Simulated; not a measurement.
Input:

Input:
```yaml
crystal:
  lattice:
    - [5.0996919839, 0.0, 0.0]
    - [0.0, 5.0996919839, 0.0]
    - [0.0, 0.0, 5.0996919839]
  atoms:
    - { symbol: La, position: [0.5, 0.5, 0.0] }
    - { symbol: La, position: [0.0, 0.5, 0.5] }
    - { symbol: La, position: [0.5, 0.0, 0.5] }
    - { symbol: Al, position: [0.0, 0.0, 0.0] }
    - { symbol: N, position: [0.5, 0.5, 0.5] }
kpoints:
  mp_grid: { grid: [8, 8, 8] }
hamiltonian:
  xc: r2scan
  pseudopotentials: { paw: { folder: ./paw }, kind: paw }
scf:
  occupations: { method: gaussian, width: 0.05 }
relax:
  f_tol: 0.01
  max_steps: 60
  cell: { stress_tol: 0.008 }
output: { eigenvalues: true }
```

Output (shortened):

```
Pseudopotential: La, paw, valence charge 11
Pseudopotential: Al, paw, valence charge 3
Pseudopotential: N, paw, valence charge 5
Functional definition: r2SCAN
Crystal: 5 atoms, lattice volume = 132.627 Å³
Basis set: ecut = 500 eV, 3407 PW (Γ), exchange–correlation on 160×160×160 points (64 copies of the dense FFT grid, shifted against one another)
Bands: 26, of which v1, the nominal top of the filled ones, is band 21 counted from 1 (20 counted from 0)
Symmetry: 48 space group operations
Space group: Pm-3m (ITA 221), of the structure as read, at distance tolerance 5.1e-5 Å
k-points: 35 of 512
iter 1 solved again at ethr=1.56e-3 eV; its pass at ethr=3.10e-3 eV (dr2=6.42e-1 eV) is discarded
SCF iter   1: F=—  HF=-19723.826507 eV  |F-HF|=—  |Δ(HF+E_count)|=         —  Δρ=2.59e-2  dr2=6.43e-1  dr2_τ=6.44e-2  ethr=1.56e-3  ⟨swp⟩=1.0  Hψ=6250  notcnv=0
preconditioner: auto → Kerker (q_TF=auto, 2.243 Å⁻¹)
SCF iter   2: F=—  HF=-19724.231304 eV  |F-HF|=—  |Δ(HF+E_count)|=   4.05e-1  Δρ=1.56e-2  dr2=3.07e-1  dr2_τ=7.82e-3  ethr=1.56e-3  ⟨swp⟩=4.0  Hψ=1838  notcnv=0
preconditioner: auto → Resta (q_TF=auto, 2.243 Å⁻¹)
SCF iter   3: F=—  HF=-19724.305059 eV  |F-HF|=—  |Δ(HF+E_count)|=   7.38e-2  Δρ=1.20e-2  dr2=2.27e-1  dr2_τ=2.71e-2  ethr=7.49e-4  ⟨swp⟩=5.4  Hψ=2268  notcnv=0  defer=4
SCF iter   4: F=—  HF=-19724.263633 eV  |F-HF|=—  |Δ(HF+E_count)|=   4.14e-2  Δρ=1.80e-3  dr2=4.62e-3  dr2_τ=2.13e-4  ethr=5.53e-4  ⟨swp⟩=2.9  Hψ=1705  notcnv=0  defer=31
SCF iter   5: F=—  HF=-19724.266327 eV  |F-HF|=—  |Δ(HF+E_count)|=   2.69e-3  Δρ=8.00e-4  dr2=1.40e-3  dr2_τ=2.64e-5  ethr=1.13e-5  ⟨swp⟩=3.5  Hψ=1789  notcnv=0  defer=31
SCF iter   6: F=—  HF=-19724.266559 eV  |F-HF|=—  |Δ(HF+E_count)|=   2.32e-4  Δρ=3.33e-4  dr2=2.04e-4  dr2_τ=8.96e-6  ethr=3.42e-6  ⟨swp⟩=2.1  Hψ=1158  notcnv=0  defer=31
SCF iter   7: F=—  HF=-19724.266539 eV  |F-HF|=—  |Δ(HF+E_count)|=   2.10e-5  Δρ=2.71e-5  dr2=8.46e-7  dr2_τ=3.26e-8  ethr=4.98e-7  ⟨swp⟩=2.0  Hψ=1167  notcnv=0  defer=31
SCF iter   8: F=—  HF=-19724.266539 eV  |F-HF|=—  |Δ(HF+E_count)|=   9.09e-7  Δρ=1.47e-5  dr2=5.33e-7  dr2_τ=1.79e-8  ethr=2.44e-10  ⟨swp⟩=12.2  Hψ=5811  notcnv=0
SCF iter   9: F=-19724.266539 eV  HF=-19724.266539 eV  |F-HF|=2.02e-8  |Δ(HF+E_count)|=   5.58e-8  Δρ=3.75e-6  dr2=3.54e-8  dr2_τ=2.88e-10  ethr=2.44e-10  ⟨swp⟩=4.1  Hψ=3876  notcnv=0
SCF 1 converged in 9 iterations: F = -19724.266539 eV  dr2 = 3.54e-8
relax step   1: F+E_penalty+E_count = -19724.26653936 eV  Δ(F+E_penalty+E_count) = +0.000e0 eV  max|allowed force component| = 0.0 eV/Å  Δτ_max = 0.0000 Å  P = -0.073 GPa  Ω = 132.627 Å³  (9 SCF iters, dr2 threshold 1.00e-7 eV, accepted)
Crystal: 5 atoms, lattice volume = 132.318 Å³
iter 1 solved again at ethr=2.08e-7 eV; its pass at ethr=3.10e-3 eV (dr2=8.51e-5 eV) is discarded
SCF iter   1: F=—  HF=-19724.266355 eV  |F-HF|=—  |Δ(HF+E_count)|=         —  Δρ=1.75e-4  dr2=7.57e-5  dr2_τ=4.92e-5  ethr=2.08e-7  ⟨swp⟩=2.0  Hψ=6596  notcnv=0
preconditioner: auto → Resta (q_TF=auto, 2.244 Å⁻¹)
SCF iter   2: F=—  HF=-19724.266559 eV  |F-HF|=—  |Δ(HF+E_count)|=   2.04e-4  Δρ=4.94e-5  dr2=1.82e-6  dr2_τ=1.74e-6  ethr=1.85e-7  ⟨swp⟩=2.0  Hψ=1575  notcnv=0
SCF iter   3: F=—  HF=-19724.266560 eV  |F-HF|=—  |Δ(HF+E_count)|=   1.07e-6  Δρ=2.25e-5  dr2=5.02e-7  dr2_τ=3.10e-8  ethr=4.44e-9  ⟨swp⟩=2.3  Hψ=1558  notcnv=0
SCF iter   4: F=—  HF=-19724.266560 eV  |F-HF|=—  |Δ(HF+E_count)|=   1.34e-7  Δρ=1.33e-5  dr2=1.94e-7  dr2_τ=2.42e-8  ethr=1.22e-9  ⟨swp⟩=2.1  Hψ=1289  notcnv=0
SCF iter   5: F=-19724.266560 eV  HF=-19724.266560 eV  |F-HF|=2.70e-9  |Δ(HF+E_count)|=   5.69e-9  Δρ=2.52e-6  dr2=8.23e-9  dr2_τ=2.06e-10  ethr=3.23e-11  ⟨swp⟩=5.0  Hψ=4206  notcnv=0
SCF 2 converged in 5 iterations: F = -19724.266560 eV  dr2 = 8.23e-9
relax step   2: F+E_penalty+E_count = -19724.26656033 eV  Δ(F+E_penalty+E_count) = -2.097e-5 eV  max|allowed force component| = 0.0 eV/Å  Δτ_max = 0.0000 Å  P = +0.087 GPa  Ω = 132.318 Å³  energy of the carried Pulay correction = +3.430e-5 eV  (5 SCF iters, …
Crystal: 5 atoms, lattice volume = 132.486 Å³
iter 1 solved again at ethr=6.32e-8 eV; its pass at ethr=3.10e-3 eV (dr2=2.59e-5 eV) is discarded
SCF iter   1: F=—  HF=-19724.266527 eV  |F-HF|=—  |Δ(HF+E_count)|=         —  Δρ=9.69e-5  dr2=2.28e-5  dr2_τ=1.47e-5  ethr=6.32e-8  ⟨swp⟩=2.0  Hψ=6525  notcnv=0
preconditioner: auto → Resta (q_TF=auto, 2.244 Å⁻¹)
SCF iter   2: F=—  HF=-19724.266588 eV  |F-HF|=—  |Δ(HF+E_count)|=   6.10e-5  Δρ=2.71e-5  dr2=5.63e-7  dr2_τ=5.58e-7  ethr=5.56e-8  ⟨swp⟩=2.0  Hψ=1570  notcnv=0
SCF iter   3: F=—  HF=-19724.266587 eV  |F-HF|=—  |Δ(HF+E_count)|=   5.74e-7  Δρ=1.19e-5  dr2=1.38e-7  dr2_τ=8.59e-9  ethr=1.37e-9  ⟨swp⟩=2.2  Hψ=1532  notcnv=0
SCF iter   4: F=—  HF=-19724.266587 eV  |F-HF|=—  |Δ(HF+E_count)|=   2.53e-8  Δρ=6.88e-6  dr2=5.25e-8  dr2_τ=7.00e-9  ethr=3.37e-10  ⟨swp⟩=2.1  Hψ=1286  notcnv=0
SCF iter   5: F=—  HF=-19724.266587 eV  |F-HF|=—  |Δ(HF+E_count)|=   3.95e-9  Δρ=1.25e-6  dr2=1.95e-9  dr2_τ=5.81e-11  ethr=1.28e-10  ⟨swp⟩=2.0  Hψ=1091  notcnv=0
SCF iter   6: F=—  HF=-19724.266587 eV  |F-HF|=—  |Δ(HF+E_count)|=   1.26e-9  Δρ=2.37e-7  dr2=1.18e-10  dr2_τ=1.79e-12  ethr=4.77e-12  ⟨swp⟩=2.1  Hψ=1440  notcnv=0
SCF iter   7: F=—  HF=-19724.266587 eV  |F-HF|=—  |Δ(HF+E_count)|=  6.91e-11  Δρ=9.44e-8  dr2=1.78e-11  dr2_τ=7.58e-13  ethr=1.00e-12  ⟨swp⟩=2.3  Hψ=1304  notcnv=0
SCF iter   8: F=-19724.266587 eV  HF=-19724.266587 eV  |F-HF|=1.46e-11  |Δ(HF+E_count)|=  1.82e-11  Δρ=1.88e-8  dr2=6.48e-13  dr2_τ=1.84e-14  ethr=1.00e-12  ⟨swp⟩=5.0  Hψ=4126  notcnv=0
SCF 3 converged in 8 iterations: F = -19724.266587 eV  dr2 = 6.48e-13
relax step   3: F+E_penalty+E_count = -19724.26658708 eV  Δ(F+E_penalty+E_count) = -4.772e-5 eV  max|allowed force component| = 0.0 eV/Å  Δτ_max = 0.0000 Å  P =  0.000 GPa  Ω = 132.486 Å³  energy of the carried Pulay correction = +1.563e-5 eV  (8 SCF iters, accepted)
Crystal: 5 atoms, lattice volume = 132.486 Å³
iter 1 solved again at ethr=2.84e-8 eV; its pass at ethr=3.10e-3 eV (dr2=1.16e-5 eV) is discarded
SCF iter   1: F=—  HF=-19724.266578 eV  |F-HF|=—  |Δ(HF+E_count)|=         —  Δρ=5.86e-7  dr2=7.95e-11  dr2_τ=1.72e-10  ethr=2.84e-8  ⟨swp⟩=4.8  Hψ=8048  notcnv=0
preconditioner: auto → Resta (q_TF=auto, 2.244 Å⁻¹)
SCF iter   2: F=—  HF=-19724.266579 eV  |F-HF|=—  |Δ(HF+E_count)|=   6.42e-8  Δρ=3.81e-7  dr2=8.46e-11  dr2_τ=2.84e-11  ethr=1.00e-12  ⟨swp⟩=3.7  Hψ=2418  notcnv=0
SCF iter   3: F=—  HF=-19724.266579 eV  |F-HF|=—  |Δ(HF+E_count)|=  3.27e-11  Δρ=1.91e-7  dr2=6.74e-12  dr2_τ=5.22e-12  ethr=1.00e-12  ⟨swp⟩=2.0  Hψ=1019  notcnv=0
SCF iter   4: F=-19724.266579 eV  HF=-19724.266579 eV  |F-HF|=3.64e-12  |Δ(HF+E_count)|=  1.46e-11  Δρ=7.30e-8  dr2=1.16e-12  dr2_τ=8.74e-13  ethr=1.00e-12  ⟨swp⟩=6.9  Hψ=4676  notcnv=0
SCF 4 converged in 4 iterations: F = -19724.266579 eV  dr2 = 1.16e-12
relax step   4: F+E_penalty+E_count = -19724.26657854 eV  Δ(F+E_penalty+E_count) = +8.545e-6 eV  max|allowed force component| = 0.0 eV/Å  Δτ_max = 0.0000 Å  P =  0.000 GPa  Ω = 132.486 Å³  stress off target by 1.78e-4 GPa  SCF on the basis re-selected at this …
basis re-selected at this cell: Δ(F+E_penalty+E_count) = +8.545e-6 eV, ΔP = +0.000 GPa vs the last step
the relaxation is at rest under the 48 symmetry operations that the run kept from its start: a minimum is not shown …
SCF converged after 4 iterations
Stability not checked: this state was not tested for a lower state beside it, because too few of the mixer's solves of this state at the end of the SCF gave a …
Free energy (F): -19724.266579 eV
Harris-Foulkes:  -19724.266579 eV  (|F-HF|=3.64e-12)
Internal energy: -19724.264851 eV  (E = F + TS)
E sigma→0 (E₀):  -19724.265715 eV
Entropy (-TS):   -0.001727 eV (-0.345 meV/atom)
Fermi energy:    10.565025 eV
--- Per-component energies (eV) ---
  E_band       = -138.759386
  E_kinetic    = 707.052169
  E_local      = -1421.223351  (includes V_loc(G=0)·N_el)
  E_nonlocal   = 301.862790
  E_hartree    = 534.939814
  E_xc         = -497.655522
  E_vxc        = -584.622791  (∫ρ·V_xc dr)
  E_paw        = -16919.648046  (= ΣΔE_a)
  E_vpaw       = -241.193992  (= ΣTr[D̂ρ^β])
  E_aug_tail   = -0.000010  (compensation charges beyond the density's cutoff)
  E_vtau       = 29.486184  (kinetic-family band-sum trace: ∫τ·v_τ [+ j·A + Jᵃ·Aᵃ] dr)
  E_ewald      = -2429.707692
  E_core_change = 0.114996  (= ΣΔE_core)
  E_smearing   = -0.001727  (= −TS)
  E_closure    = 0.000000  (closes the sum)
  Σ components = -19724.266579   (vs F -19724.266579, Δ=0.00e0)
  [band-id]    e_kinetic+e_local+e_nonlocal+2·e_hartree+e_vxc+e_vpaw+e_augmentation_tail+e_vtau = -138.759373   (vs E_band -138.759386, Δ=1.25e-5)
--- Forces (eV/Å), atoms counted from 1 ---
  atom   1  La     0.00000000     0.00000000     0.00000000
  atom   2  La     0.00000000     0.00000000     0.00000000
  atom   3  La     0.00000000     0.00000000     0.00000000
  atom   4  Al     0.00000000     0.00000000     0.00000000
  atom   5  N      0.00000000     0.00000000     0.00000000
  max |Σ_I F_I| component: 0.0 eV/Å
--- Stress (GPa, compression-positive) ---
       -0.000178       0.000000       0.000000
        0.000000      -0.000178       0.000000
        0.000000       0.000000      -0.000178
  P = ⅓ Tr σ = -0.0002 GPa (-0.002 kbar)
--- Band table (eV; the first three rows and the last of 35) ---
  k-point 0: bands = ["-23.3465", "-23.0038", "-23.0038", "-7.2612", "-7.2612", "-7.2612", "-6.3507", "-6.3507", "-6.3507", "-5.9441", "-5.9441", "-5.9441", "-4.1156", "5.0171", "8.9059", "8.9059", "8.9059", "9.5979", "9.5979", "9.7707", "9.7707", "9.7707", …
  k-point 1: bands = ["-23.3351", "-23.0153", "-23.0036", "-7.2690", "-7.2350", "-7.2350", "-6.3624", "-6.3624", "-6.3577", "-6.0977", "-5.9657", "-5.9657", "-3.8786", "5.1358", "8.5562", "8.8376", "8.8376", "9.4654", "9.7555", "9.8212", "9.8687", "9.8687", …
  k-point 2: bands = ["-23.3035", "-23.0472", "-23.0031", "-7.2855", "-7.1639", "-7.1639", "-6.4012", "-6.4012", "-6.3819", "-6.3746", "-6.0149", "-6.0149", "-3.3822", "5.4627", "7.7850", "8.7332", "8.7332", "9.0132", "9.9452", "9.9452", "9.9598", "10.1952", …
  k-point 34: bands = ["-23.1126", "-23.1126", "-23.1126", "-8.8227", "-7.0765", "-7.0765", "-7.0765", "-5.9290", "-5.9290", "-5.9290", "-5.8841", "-5.8841", "-1.3092", "5.5597", "6.1557", "6.1557", "6.1557", "10.7325", "10.7325", "10.7325", "11.3729", …
--- Relaxed structure (3 steps of the walk, 2 accepted, 1 SCFs on fresh bases) ---
  F+E_penalty+E_count = -19724.26657854 eV   max|allowed force component| = 0.0 eV/Å   (the final SCF, on the basis selected at the relaxed cell)
  cell:  # Å, volume = 132.4863 Å³
    - [5.097888429179979, 0.0, 0.0]
    - [0.0, 5.097888429179979, 0.0]
    - [0.0, 0.0, 5.097888429179979]
  atoms:
    - { symbol: La, position: [0.5, 0.5, 1.3166038961914156e-47] }
    - { symbol: La, position: [-3.3603534774987387e-46, 0.5, 0.5] }
    - { symbol: La, position: [0.5, 6.923229018992938e-47, 0.5] }
    - { symbol: Al, position: [3.034040211141099e-47, -1.0733632822433132e-47, 7.441985423553639e-48] }
    - { symbol: N, position: [0.5, 0.5, 0.5] }
```

Cost: about 70 core-seconds (a rough figure) on shared cores.

The workflow started from a Materials Project entry (that database holds measured and hypothetical structures alike); the Crystallography Open Database copy checked does not list it. Its standing as an ambient phase is unchecked. The r²SCAN relaxation kept the symmetry of its start; whether a distortion lowers the energy is not shown. Scalar-relativistic: spin–orbit coupling is off unless named, which matters more the heavier the elements.

Potentials: the earlier of the program's two PAW sets. The files were generated under PBE; for other functionals the program regenerates the frozen cores, and for LDA and PBEsol the local potential too.

The program is a plane-wave DFT code.
